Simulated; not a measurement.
ZnSiN2 in space group Pna2_1 (No. 33; Zn on 4a, Si on 4a, N on 4a, N on 4a), the unnamed program at the PBE level (PAW), all energies at zero smearing, with the estimated change up to a 700 eV cutoff added, with one set of potentials and settings (totals compare only within such a set). Cell of 16 atoms (4 Zn, 4 Si, 8 N): -18903.597 eV.

```csv
element,reference phase,E (eV/atom)
Zn,"C2/m, 3 atoms in the cell",-3319.0295
Si,"Fd-3m, 2 atoms in the cell",-635.8096
N,"Pa-3, 8 atoms in the cell",-384.0325
```

Formation energy per atom, worked out: (-18903.597 − 4×(-3319.0295) − 4×(-635.8096) − 8×(-384.0325))/16 = -0.749 eV/atom (-72 kJ per mol of atoms), at 0 K, without zero-point energy or fitted corrections.

The PBE relaxation kept the symmetry of its start. The references are the lowest solids computed at this level, not always the standard phases (solids in place of the gases).

Potentials: the later of the program's two PAW sets.
